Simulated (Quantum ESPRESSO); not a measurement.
Electric field gradients in K$_{3}$Sb (changed cell)

```yaml
crystal:
  lattice:
    - [0.00000, 4.18529, 4.31212]
    - [4.18529, 0.00000, 4.31212]
    - [4.18529, 4.18529, 0.00000]
  atoms:
    - { symbol: K, position: [0.50000, 0.50000, 0.50000] }
    - { symbol: K, position: [0.75000, 0.75000, 0.75000] }
    - { symbol: K, position: [0.25000, 0.25000, 0.25000] }
    - { symbol: Sb, position: [0.00000, 0.00000, 0.00000] }
```
The cell was made here from a computed Materials Project entry: strained by +2 % along the cube axis and by -1 % across it, atoms relaxed (PBE without dispersion, pw.x of a modified build of Quantum ESPRESSO, symmetry kept). The parent is K3Sb in Fm-3m; whether this form has been observed was not checked. Stability against distortions was not tested.

Computed: field gradients by PBE PAW (JTH datasets; density from pw.x of Quantum ESPRESSO, gradients reconstructed from it by a script), 20 Ha, k-mesh 5×5×5 through Γ.

```json
[
 {"site": "K1 (atom 1)", "site symmetry": "4/mmm", "Vzz (a.u.)": "0.054", "η_Q": "0.00", "∣C_Q∣ (MHz)": "0.74 (³⁹K)"},
 {"site": "K2 (atoms 2, 3)", "site symmetry": "-4m2", "Vzz (a.u.)": "-0.022", "η_Q": "0.00", "∣C_Q∣ (MHz)": "0.30 (³⁹K)"},
 {"site": "Sb (atom 4)", "site symmetry": "4/mmm", "Vzz (a.u.)": "0.075", "η_Q": "0.00", "∣C_Q∣ (MHz)": "9.62 (¹²¹Sb)"}
]
```

Quadrupole moments taken as inputs (sizes, barn, from the tables of PySCF and pymatgen): ³⁹K 0.0585, ¹²¹Sb 0.543.

Principal values are ordered |Vxx| ≤ |Vyy| ≤ |Vzz|, η = (Vxx − Vyy)/Vzz, and C_Q = eQVzz/h is given by its size. Cores are frozen. Against all-electron runs on small test molecules, this scheme's |Vzz| missed by +10 % on K. Sb had no test against all-electron runs. Spin–orbit coupling is left out, a limit on Sb.
